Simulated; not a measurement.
YN (rock salt, Fm-3m) under volume change, plane-wave PAW r²SCAN, scaled uniformly.

```
V (Å³/atom)  E − E(relaxed) (meV/atom)  P (GPa)  gap on the k-mesh (eV)
-----------  -------------------------  -------  ----------------------
13.349                               ?        ?                       ?
13.789                            31.0    11.93                    0.47
14.229                               ?        ?                       ?
14.669                             0.0    -0.01                    0.58
15.109                             6.7    -4.72                    0.63
15.549                            25.3    -8.76                    0.67
15.989                            54.2   -12.21                    0.71
```

**Question.** Some entries are withheld; supply them.

**Answer.** 
- 13.349, E − E(relaxed) (meV/atom): 73.8
- 13.349, P (GPa): 19.45
- 13.349, gap on the k-mesh (eV): 0.40
- 14.229, E − E(relaxed) (meV/atom): 7.3
- 14.229, P (GPa): 5.49
- 14.229, gap on the k-mesh (eV): 0.53

**Question.** What does a third-order Birch–Murnaghan fit give for V₀, B₀ and B′?

**Answer.** V₀ = 14.67 Å³/atom, B₀ = 169 GPa, B′ = 4.2.

**Question.** How does the gap respond to pressure near equilibrium?

**Answer.** dE_g/d ln V ≈ 1.7 eV, so dE_g/dP = −(dE_g/d ln V)/B₀ ≈ -9.8 meV/GPa (for the gap sampled on this mesh).

The r²SCAN relaxation kept the symmetry of its start. The run is not spin-polarised. Scalar-relativistic: spin–orbit coupling is off unless named, which matters more the heavier the elements.

Potentials: the later of the program's two PAW sets.
